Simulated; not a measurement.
**Computed properties of Rh**

Rh:
Space group Fd-3m, origin choice 1 (No. 227); a = b = c = 5.4327 Å, α = β = γ = 90.00°

```csv
atom,site,symmetry,x,y,z
Rh,8b,-43m,0.5000,0.5000,0.5000
```
(The calculation used a cell of 2 atoms; values per cell refer to that cell.)

Space group Fd-3m (No. 227), diamond; conventional cell a = 5.433 Å, b = 5.433 Å, c = 5.433 Å, α = 90.00°, β = 90.00°, γ = 90.00°.

Method: DFT-PBEsol with PAW potentials. Geometry: relaxed at this level of theory. Other levels are named where they apply.

Cell and energy:

- Volume per atom: 20.04 Å³
- Density: 8.53 g/cm³

Electronic structure:

- Electronic character: metallic (no gap)
- Density of states at the Fermi level: 1.7 states/eV per atom (mean over ±0.08 eV)
- Gap with spin–orbit coupling: none (metallic)

Magnetism:

- Magnetic order = non-magnetic (starting moments vanished)

Mechanics:

Bulk modulus (Birch–Murnaghan fit): 151 GPa
Pressure derivative B′: 5.0
Elastic constants (relaxed ions, GPa): C11 = 138, C12 = 156, C44 = 6.7
Mechanical stability: unstable (C has a negative eigenvalue)

Phonons:

Highest zone-centre frequency: 248 cm⁻¹
Zone-centre stability: no imaginary mode at Γ

The start of the workflow was typed in or built on a structure type; neither database checked (COD, Materials Project) lists it. It is not the phase usual at ambient conditions (space group No. 225). Symmetry was held in the PBEsol relaxation. The workflow began spin-polarised and lost its moments. As this level gives no gap, shear constants depend on the k-mesh and smearing (Fermi–Dirac, 0.1 eV here). As this level gives no gap, phonon frequencies hold no LO–TO term and depend on the k-mesh and smearing (Fermi–Dirac, 0.1 eV here). Spin–orbit coupling is left out wherever it is not named.

Potentials: the earlier of the program's two PAW sets. The files were generated under PBE; for other functionals the program regenerates the frozen cores, and for LDA and PBEsol the local potential too.
